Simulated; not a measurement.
## BaIn₄ single point

Input file of the program:

```yaml
crystal:
  lattice:
    - [0.0, 4.909714, 0.0]
    - [4.909714, 0.0, 0.0]
    - [2.454857, 2.454857, -5.819519]
  atoms:
    - { symbol: In, position: [0.75, 0.25, 0.5] }
    - { symbol: In, position: [0.25, 0.75, 0.5] }
    - { symbol: In, position: [0.377, 0.377, 0.246] }
    - { symbol: In, position: [0.623, 0.623, 0.754] }
    - { symbol: Ba, position: [0.0, 0.0, 0.0] }
  symmetry: { tolerance: 0.0003 }
kpoints:
  mp_grid: { grid: [6, 6, 6], shift: [0, 0, 0] }
  band_path:
    path:
      - [0.0, 0.0, 0.0]
      - [0.5, 0.5, 0.5]
      - [0.5, 0.5, 0.25]
      - [0.0, 0.5, 0.0]
      - [0.0, 0.0, 0.0]
      - [0.0, 0.0, -0.5]
      - [0.0, 0.41102905, -0.29448547]
      - [0.0, 0.58897095, 0.29448547]
      - [0.0, 0.0, 0.0]
      - [0.5, 0.5, 0.5]
      - [0.41102905, 0.58897095, 0.5]
    npoints: 6
magnetization:
  spin_polarized: false
scf:
  occupations: { method: gaussian, width: 0.0217 }
  lower_state_search: "off"
  max_iter: 200
hamiltonian:
  pseudopotentials: { kind: paw }
  xc: r2scan
basis:
  ecutwfc: 500
  fft_grid_basis: typed
output:
  forces: true
  stress: true
  eigenvalues: true
  bader: true
  populations: true
  elf: true
  write_potential: true
  volumetric_format: npy
  dos:
    e_range: [-12, 8]
    de: 0.05
    projected: { site_lists: { Ba: [Ba], In: [In] } }
checkpoint:
  read: saved_state
```

The saved state is an earlier solution for the same cell, perhaps on another mesh. 

Parts of the output:

```
Pseudopotentials: kind: paw
Pseudopotential: In, paw, valence charge 13, recommended cutoff 500 eV (meta_gga), In.paw
Pseudopotential: Ba, paw, valence charge 10, recommended cutoff 500 eV (meta_gga), Ba.paw
Functional definition: r2SCAN
  exchange = r2scan_x(k0 = k0, k1 = k1, a1 = a1)
  correlation = r2scan_c
Crystal: 5 atoms, lattice volume = 140.281 Å³
Basis set: ecut = 500 eV, 3549 PW (Γ), exchange–correlation on 144×144×200 points (64 copies of the dense FFT grid, shifted against one another)
Bands: 38, of which v1, the nominal top of the filled ones, is band 31 counted from 1 (30 counted from 0)
Symmetry: 16 space group operations
Space group: I4/mmm (ITA 139), of the structure as read, at distance tolerance 1.6e-3 Å
k-points: 30 of 216
Initial density: read from a saved state, or passed on in memory by an earlier SCF of this step, an earlier step, the calling program or the single point that the run made first
Functional: x = r2scan, c = r2scan; τ floored in thin density (d = 2e-4 eV/Å³)
SCF iter   1: F=-28414.1219 eV  Δρ=7.30e-4  dr2=1.43e-3  dr2_τ=2.39e-4
SCF iter   2: F=-28414.1222 eV  Δρ=4.47e-4  dr2=4.89e-4  dr2_τ=1.91e-5
SCF iter   3: F=-28414.1223 eV  Δρ=8.86e-5  dr2=1.94e-5  dr2_τ=1.35e-6
SCF iter   4: F=-28414.1223 eV  Δρ=2.49e-5  dr2=1.14e-6  dr2_τ=1.35e-7
SCF iter   5: F=-28414.1223 eV  Δρ=5.95e-6  dr2=4.70e-8  dr2_τ=1.06e-8
Free energy (F): -28414.1223 eV
Harris-Foulkes:  -28414.1223 eV  (|F-HF|=9.64e-9)
Internal energy: -28414.1219 eV  (E = F + TS)
E sigma→0 (E₀):  -28414.1221 eV
Entropy (-TS):   -0.0004 eV (-0.074 meV/atom)
Fermi energy:    10.6829 eV
--- Per-component energies (eV) ---
  E_band       = -151.5639
  E_kinetic    = 1144.5590
  E_local      = -5176.4319  (includes V_loc(G=0)·N_el)
  E_nonlocal   = 1521.3397
  E_hartree    = 2090.5114
  E_xc         = -965.6207
  E_vxc        = -581.8857  (∫ρ·V_xc dr)
  E_paw        = -21983.4065  (= ΣΔE_a)
  E_vpaw       = -1278.0021  (= ΣTr[D̂ρ^β])
  E_aug_tail   = 0.0000  (compensation charges beyond the density's cutoff)
  E_vtau       = 37.8345  (kinetic-family band-sum trace: ∫τ·v_τ [+ j·A + Jᵃ·Aᵃ] dr)
  E_ewald      = -5049.0056
  E_core_change = 3.9326  (= ΣΔE_core)
  E_smearing   = -0.0004  (= −TS)
--- Forces (eV/Å), atoms counted from 1 ---
  atom   1  In     0.0000     0.0000     0.0000
  atom   2  In     0.0000     0.0000     0.0000
  atom   3  In     0.0000     0.0000     0.8034
  atom   4  In     0.0000     0.0000    -0.8034
  atom   5  Ba     0.0000     0.0000     0.0000
--- Stress (GPa, compression-positive) ---
        4.3263       0.0000       0.0000
        0.0000       4.3263       0.0000
        0.0000       0.0000       3.9656
  P = ⅓ Tr σ = 4.2061 GPa (42.061 kbar)
```

Total energies depend on the potentials used, so only differences within one code and one set of settings carry meaning.

Origin: a known structure type with other elements, at an estimated volume, so it need not be a known compound.

Cost: the run behind this (5 atoms in its input) took 77 s on one thread (processor not recorded). The program was a development build.
